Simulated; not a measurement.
The relaxed structure here is a generated cell of WC: the first start was made by placing the elements on the sites of a structure type, and the end was not matched to a known phase here, so it may be hypothetical. Known forms of WC include space group No. 187.

The end point of a relaxation of WC. All values below come from r2SCAN (plane waves to 500 eV, PAW, scalar-relativistic).

```xyz
6
Lattice="5.2483 0.0000 0.0000 -2.6242 4.5452 0.0000 0.0000 0.0000 3.1026" Properties=species:S:1:pos:R:3 pbc="T T T"
W      2.6242     0.0000     0.0000
W      1.3121     2.2726     0.0000
W     -1.3121     2.2726     0.0000
C      0.0000     0.0000     0.0000
C      0.0000     3.0301     1.5513
C      2.6242     1.5151     1.5513
```

Problem. Find the space group and the Wyckoff positions (tolerance 0.01 Å).

Solution. Space group P6/mmm (No. 191); a = b = 5.248 Å, c = 3.103 Å, α = β = 90.00°, γ = 120.00°

```tsv
atom	site	symmetry	x	y	z
W	3f	mmm	0.0000	0.5000	0.0000
C	1a	6/mmm	0.0000	0.0000	0.0000
C	2d	-6m2	0.3333	0.6667	0.5000
```

Problem. Give the shortest distances between elements (the closest pairs, up to four, under 3.6 Å).

Solution. C–W 2.17 Å; W–W 2.62 Å; C–C 3.03 Å.

The volume per atom is 12.34 Å³ and the band gap is zero (metallic). The density of states at the Fermi level is about 0.64 states/eV/atom (0.05 eV Fermi–Dirac broadening, 10×10×15 k-mesh).

No spin polarisation in the result.

The run could not lower the symmetry of its start; a shaken copy of this end point relaxes with r2SCAN to P-6m2 (No. 187), 1.33 eV/atom lower.
